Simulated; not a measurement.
Question: Write an input for a single-point calculation of ThPb2 with PBEsol (scalar-relativistic), a cutoff of 420 eV (density cutoff 4 times that), a Γ-centred 6×6×6 mesh and Gaussian smearing of 0.05 eV, without spin polarisation. Forces, stress and eigenvalues are wanted. The structure:
```
CELL_PARAMETERS angstrom
-2.1555146731 2.1555146731 5.2757135888
2.1555146731 -2.1555146731 5.2757135888
2.1555146731 2.1555146731 -5.2757135888
ATOMIC_POSITIONS crystal
Th 0.0000000000 0.0000000000 0.0000000000
Pb 0.3353000000 0.3353000000 0.0000000000
Pb 0.6647000000 0.6647000000 0.0000000000
```

Answer: 
```yaml
crystal:
  lattice:
    - [-2.1555146731, 2.1555146731, 5.2757135888]
    - [2.1555146731, -2.1555146731, 5.2757135888]
    - [2.1555146731, 2.1555146731, -5.2757135888]
  atoms:
    - { symbol: Th, position: [0.0, 0.0, 0.0] }
    - { symbol: Pb, position: [0.3353, 0.3353, 0.0] }
    - { symbol: Pb, position: [0.6647, 0.6647, 0.0] }
basis:
  ecutwfc: 420
  ecutrho_ratio: 4
kpoints:
  mp_grid: { grid: [6, 6, 6] }
hamiltonian:
  xc: pbesol
scf:
  occupations: { method: gaussian, width: 0.05 }
output:
  forces: true
  stress: true
  eigenvalues: true
```

Run as written, it has 40 valence electrons, 1897 plane waves at Γ, 16 symmetry operations and 30 irreducible k-points; it took 6 SCF iterations in all. 

The cell came from substitution into a structure type; no database entry of this phase was matched, which doesn't show that none exists.

Cost: the PBEsol single point behind this (3 atoms in its input) took 1.8 s of wall time on 4 threads (processor not recorded). The program was a development build.
